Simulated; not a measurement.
Relaxed Mg2Ge (anti-fluorite):

```
Mg2Ge
1.0
    0.00000     3.21058     3.21058
    3.21058     0.00000     3.21058
    3.21058     3.21058     0.00000
Ge Mg
1 2
Direct
  0.00000   0.00000   0.00000
  0.25000   0.25000   0.25000
  0.75000   0.75000   0.75000
```

Two-dimensional scan of atom 2 (Mg, nearest neighbour Ge at 2.780 Å; its periodic images, 4.5 Å or more away, move with it): u runs along (0.707, 0.707, 0.000), v along (0.000, 0.000, 1.000) (Cartesian). Cell and other atoms are fixed.

Calculation: PBE (plane waves to 420 eV, PAW, scalar-relativistic). k mesh 7×7×7 (Γ-centred), Fermi-Dirac smearing 0.05 eV. Points where atoms come too close for the PAW data are left out (x in tables, blank in figures). As the smearing reaches across the gap at some points, energies and forces of such displacements shift with the k mesh and the smearing. Fu and Fv are the components of the force on the atom. Mg2Ge was relaxed with its symmetry unable to fall. The PAW data are the program's earlier set.

| Fv (eV/Å) | u = -0.920 | u = -0.460 | u = 0.000 | u = 0.460 | u = 0.920 |
|---|---|---|---|---|---|
| v = -0.920 | x | x | 4.82 | x | x |
| v = -0.460 | x | ___ | 1.91 | ___ | x |
| v = 0.000 | 4.19 | 0.84 | 0.00 | 0.84 | 4.19 |
| v = 0.460 | ___ | -1.29 | -1.91 | -1.29 | ___ |
| v = 0.920 | ___ | -4.00 | -4.82 | -4.00 | ___ |

Task: Some entries are withheld; supply them.

Result: 
- v = -0.460, u = -0.460: 3.41
- v = -0.460, u = 0.460: 3.41
- v = 0.460, u = -0.920: 0.51
- v = 0.460, u = 0.920: 0.51
- v = 0.920, u = -0.920: -2.03
- v = 0.920, u = 0.920: -2.03

(A displaced cell: forces are minus the slopes of the energy, force constants its curvatures, and phonons follow from these.)
